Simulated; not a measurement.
TiPbO3 (cubic perovskite, Pm-3m) at seven volumes, DFT-PBEsol with PAW potentials, scaled uniformly. One row is withheld.

```tsv
V (Å³/atom)	P (GPa)
10.960	22.18
11.321	13.54
11.682	6.21
12.043	-0.01
12.405	?
12.766	-9.77
13.127	-13.57
```

Problem. Fit the shown pressures and predict the withheld one.

Solution. Third-order Birch–Murnaghan: P = (3/2)B₀(x^(7/2) − x^(5/2))[1 + (3/4)(B′ − 4)(x − 1)] with x = (V₀/V)^(2/3). Least squares on the six rows gives V₀ = 12.043 Å³/atom, B₀ = 190.7 GPa, B′ = 4.46. At V = 12.405, x = 0.9804 and P = -5.29 GPa. The run itself gave -5.29 GPa.

This is a known high-temperature phase of the composition, computed here at zero pressure and temperature. The PBEsol relaxation kept the symmetry of its start. At this level the phase is dynamically unstable (imaginary phonons). No spin polarisation was allowed. Scalar-relativistic: spin–orbit coupling is off unless named, which matters more the heavier the elements.

Potentials: the earlier of the program's two PAW sets. The files were generated under PBE; for other functionals the program regenerates the frozen cores, and for LDA and PBEsol the local potential too.
